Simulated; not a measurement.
CaCu$_{5}$ in space group P6/mmm (No. 191; Ca on 1a, Cu on 2c, Cu on 3g), a = b = 5.1238 Å, c = 4.0462 Å, α = β = 90.00°, γ = 120.00°.

Relaxed with PBE.

Problem. Which orbitals make up the states near the Fermi level in DFT-PBE with PAW potentials?

Solution. Within 0.5 eV of the Fermi level: Cu 4s 36 %, Cu 3d 22 %, Ca 4s 8 %, outside the projected shells 34 %. Projections are on Löwdin-orthogonalised atomic valence shells; empty p or d shells of many metals are not among them.

Problem. Tabulate the density of states.

Solution. States/eV per cell of 6 atoms, in 0.25 eV bins, energy from the Fermi level.

```
E (eV)  total  Cu 3d  Cu 4s  Ca 4s
------  -----  -----  -----  -----
-7.85    0.33   0.01   0.27   0.04
-7.60    0.47   0.02   0.39   0.05
-7.35    0.61   0.03   0.50   0.06
-7.10    0.75   0.04   0.63   0.06
-6.85    1.01   0.08   0.85   0.06
-6.60    1.10   0.10   0.93   0.05
-6.35    0.97   0.10   0.81   0.03
-6.10    0.88   0.11   0.72   0.02
-5.85    1.19   0.18   0.95   0.04
-5.60    1.41   0.26   1.07   0.05
-5.35    1.49   0.36   1.05   0.05
-5.10    1.55   0.50   0.95   0.07
-4.85    2.38   1.13   1.12   0.09
-4.60    3.88   2.77   0.98   0.09
-4.35    4.51   3.42   0.94   0.09
-4.10   10.18   8.65   1.30   0.11
-3.85   16.06  14.52   0.77   0.60
-3.60   22.70  21.62   0.64   0.20
-3.35   18.87  17.88   0.66   0.05
-3.10   22.29  21.08   0.71   0.05
-2.85   13.93  13.07   0.51   0.04
-2.60   17.51  16.63   0.56   0.05
-2.35   33.71  32.95   0.52   0.02
-2.10   20.07  19.33   0.54   0.02
-1.85   11.16  10.46   0.52   0.03
-1.60    7.18   6.44   0.55   0.09
-1.35    2.12   1.18   0.65   0.15
-1.10    1.91   0.86   0.64   0.23
-0.85    1.80   0.70   0.65   0.23
-0.60    1.83   0.60   0.69   0.25
-0.35    1.93   0.54   0.75   0.23
-0.10    2.25   0.56   0.92   0.19
0.15     2.58   0.49   0.93   0.15
0.40     2.57   0.39   0.78   0.17
0.65     2.41   0.31   0.68   0.20
0.90     3.25   0.31   0.62   0.20
1.15     2.86   0.23   0.43   0.13
1.40     2.74   0.20   0.37   0.09
1.65     2.41   0.16   0.28   0.05
1.90     2.06   0.12   0.22   0.04
2.15     2.15   0.11   0.21   0.04
2.40     2.35   0.10   0.16   0.03
2.65     1.86   0.07   0.11   0.02
2.90     1.67   0.05   0.06   0.02
3.15     1.66   0.05   0.06   0.05
3.40     3.11   0.09   0.13   0.18
3.65     2.17   0.05   0.07   0.09
3.90     2.30   0.04   0.05   0.06
4.15     3.67   0.06   0.12   0.13
4.40     4.05   0.06   0.25   0.17
4.65     3.36   0.05   0.29   0.10
```

The first step of the workflow began from a Materials Project structure, measured or hypothetical; the Crystallography Open Database copy checked does not list it. Whether it is the stable phase at ambient conditions was not checked. The cell was relaxed with PBE under the symmetry of its start; its stability against distortions is not shown here. No spin polarisation was allowed. Axis ratios of metals converge slowly with the k-mesh, so a and c are less sure than the volume.

Potentials: the later of the program's two PAW sets.
